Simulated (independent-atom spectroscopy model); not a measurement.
## LiH₃O₂: microprobe k-ratios

Material: LiH₃O₂, density 1.531 g/cm³ (from a cell in the Crystallography Open Database). k-ratios are calculated against notional pure-element standards by Monte Carlo with 8000 tracks; absorption is included, secondary fluorescence is not, and H to Be give no line. Absorption of lines under 1 keV comes from tables that are poor there, so their k-ratios are uncertain by tens of per cent; lines near an edge of the matrix are ill-defined too.

Beam 25 keV at normal incidence, take-off angle 40°.

```
line  mass share (%)  k-ratio  k / mass fraction  escaping fraction  mean depth (nm)
O Kα            76.2    0.698               0.92               0.40             3400
```

Run: 0.60 s of CPU time on 1 thread of Intel(R) Xeon(R) Processor @ 2.60GHz (shared host), peak memory 0.87 GiB. The time includes the standards where they had not yet been cached.
